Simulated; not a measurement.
## How much do the gradients of Y₃Rh depend on the method?

Cell: a Materials Project structure (computed, not necessarily an observed phase), ions relaxed with PBE at fixed cell.

```yaml
crystal:
  lattice:
    - [7.15516, 0.00000, 0.00000]
    - [0.00000, 9.59393, 0.00000]
    - [0.00000, 0.00000, 6.36000]
  atoms:
    - { symbol: Y, position: [0.03707, 0.25000, 0.63882] }
    - { symbol: Y, position: [0.96293, 0.75000, 0.36118] }
    - { symbol: Y, position: [0.46293, 0.75000, 0.13882] }
    - { symbol: Y, position: [0.53707, 0.25000, 0.86118] }
    - { symbol: Y, position: [0.17653, 0.06466, 0.17362] }
    - { symbol: Y, position: [0.82347, 0.93534, 0.82638] }
    - { symbol: Y, position: [0.32347, 0.93534, 0.67362] }
    - { symbol: Y, position: [0.82347, 0.56466, 0.82638] }
    - { symbol: Y, position: [0.67653, 0.06466, 0.32638] }
    - { symbol: Y, position: [0.17653, 0.43534, 0.17362] }
    - { symbol: Y, position: [0.67653, 0.43534, 0.32638] }
    - { symbol: Y, position: [0.32347, 0.56466, 0.67362] }
    - { symbol: Rh, position: [0.38342, 0.25000, 0.44579] }
    - { symbol: Rh, position: [0.61658, 0.75000, 0.55421] }
    - { symbol: Rh, position: [0.11658, 0.75000, 0.94579] }
    - { symbol: Rh, position: [0.88342, 0.25000, 0.05421] }
```

Atoms are numbered from 1 in the order listed; like atoms form one site, named after its first atom.

First run. Method: Kohn–Sham DFT, PBE, plane waves and PAW, scalar-relativistic, 420 eV cutoff, Γ-centred 5×4×5 k-points, Fermi–Dirac smearing 0.05 eV.

```json
{"site": "Y1", "atom": "1", "V_zz (10²¹ V/m²)": "-5.69", "η": "0.46"}
{"site": "Y5", "atom": "5", "V_zz (10²¹ V/m²)": "4.54", "η": "0.76"}
{"site": "Rh", "atom": "13", "V_zz (10²¹ V/m²)": "7.26", "η": "0.76"}
```

Second run. The same atoms and settings, except that the functional is r2SCAN and the cutoff is 500 eV.

Question: Given the first result, estimate the second.

Answer: 

| site | atom | V_zz | η | change of V_zz |
| --- | --- | --- | --- | --- |
| Y1 | 1 | -5.14 | 0.60 | +0.55 |
| Y5 | 5 | 4.36 | 0.80 | -0.18 |
| Rh | 13 | 8.47 | 0.77 | +1.21 |

The largest change of V_zz is on Rh, from 7.26 to 8.47. In per cent, |V_zz| changes by -10 to -4 on Y, +17 on Rh (all sites that start above 2).

The run finds no gap above 0.1 eV (a metal, or nearly one), so the gradients can move by 10 % or more with the k-mesh. Without spin–orbit coupling (the program notes it for Rh and Y) the gradients can shift by some per cent, and by up to a factor of two, as the program warns. With these PAW files V_zz is typically within 2 to 3 % of all-electron values, but misses above 10 % occur on Rh.

Cost: of two timed runs behind this (inputs of 16 atoms), the shorter took 7.5 min of wall time and the longer 7.7 min, on one thread of Arm Neoverse N1. Launch command: `dft run input.yaml --threads 1 --pin off --max-ram 3072MiB --backend cpu --events-out ev --progress --plain --runs-dir out`. The hosts were shared, and the program was a development build.
